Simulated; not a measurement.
A generated cell, not matched to a known phase here, of ZrGa₂: Cmcm (No. 63), oS12; a = 4.0234 Å, b = 14.3588 Å, c = 3.8056 Å, α = β = γ = 90.00°; Ga 4c (0.000, 0.064, 0.250); Ga 4c (0.000, 0.247, 0.750); Zr 4c (0.000, 0.408, 0.250). Calculation: r2SCAN (plane waves to 500 eV, PAW, scalar-relativistic). Element references, the lowest calculated here: Zr (P6/mmm, not the ambient form), Ga (Cmce).

Total energies (eV/atom, σ → 0; comparable only within this code, potentials and settings):

```csv
phase,E (eV/atom)
ZrGa2 (Cmcm),-3925.676
Zr (P6/mmm),-4195.035
Ga (Cmce),-3790.269
```

What is the formation energy of this Cmcm form of ZrGa2 from the elements?

E_f = -3925.676 − [1 × (-4195.035) + 2 × (-3790.269)] / 3 = -0.48 eV/atom (-1.5 eV per formula unit).

A lower structure of this composition may exist.

Static energies, no anion corrections, no zero-point energy. Values are rounded to 0.01 eV/atom. Not shown to be the ambient phase of their composition (a lower form may be missing, and a cell relaxed within its start's symmetry can be a saddle point): ZrGa2 (Cmcm). The compounds carry no spin polarisation.
